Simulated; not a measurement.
**What DFT gives for LiPt**

```
Li Pt
1.0
     0.00000    2.39537    2.39537
     2.39537    0.00000    2.39537
     2.39537    2.39537    0.00000
Li Pt
1 1
Direct
  0.00000 0.00000 0.00000
  0.50000 0.50000 0.50000
```

The numbers come from plane-wave PAW DFT: r2SCAN, no spin polarisation, 500 eV, 12×12×12 Γ-centred k points, gaussian occupations (width 0.0823 eV). Nothing was relaxed.

Is there a gap?

It is a metal, with about 0.62 states/eV a cell as the mean within 0.25 eV of the Fermi level, mostly Pt d (60 %), Pt s (22 %) and Li s (14 %).

What does the stress say?

The pressure is -0.7 GPa (compression positive), so with the atoms held at these fractions the cell would first shrink.

Is it stable against the elements?

0.14 eV an atom against the elements' usual phases (free molecules for gases, crystals otherwise, with no correction for O₂ or N₂), so at this geometry it isn't bound against them. Relaxing would lower it.

Which element gives electrons and which takes them?

Bader charges in e: Li +0.83, Pt -0.83. In the mean Li gives up most and Pt takes most.

Origin: a known structure type with other elements, at an estimated volume, so it need not be a known compound.

Time and hardware: the run behind this (2 atoms in its input) needed 30 s of wall time on one thread (processor not recorded). The program was a development build.
